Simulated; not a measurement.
A starting guess for MoN:

```
CELL_PARAMETERS angstrom
     -1.48917     1.48917     2.19500
      1.48917    -1.48917     2.19500
      1.48917     1.48917    -2.19500
ATOMIC_POSITIONS crystal
  Mo 0.50000 0.50000 0.00000
  N  0.00000 0.00000 0.00000
```
Starting moments (μB, in the order of the atoms Mo N): 2.0 0.0.

Q: What pressure does DFT-PBE with PAW potentials find here?

A: 17.7 GPa.

Q: Cell and atoms are relaxed under the start's symmetry. What changes?

A: The volume grows by 4.6 % and the energy changes by -43 meV/atom; space group Fm-3m (from I4/mmm). Structure at the end of this first relaxation, on a coarse k-mesh:
```
CELL_PARAMETERS angstrom
     -1.53248     1.53248     2.16727
      1.53248    -1.53248     2.16727
      1.53248     1.53248    -2.16727
ATOMIC_POSITIONS crystal
  Mo 0.50000 0.50000 0.00000
  N  0.00000 0.00000 0.00000
```

The start of the workflow was typed in or built on a structure type; the Crystallography Open Database copy checked does not list it. COD files the formula under space group No. 186, so this cell is another polymorph or a model. Its standing as an ambient phase is unchecked. The cell was relaxed with PBE under the symmetry of its start; its stability against distortions is not shown here. The workflow began spin-polarised and lost its moments.

Potentials: the later of the program's two PAW sets.
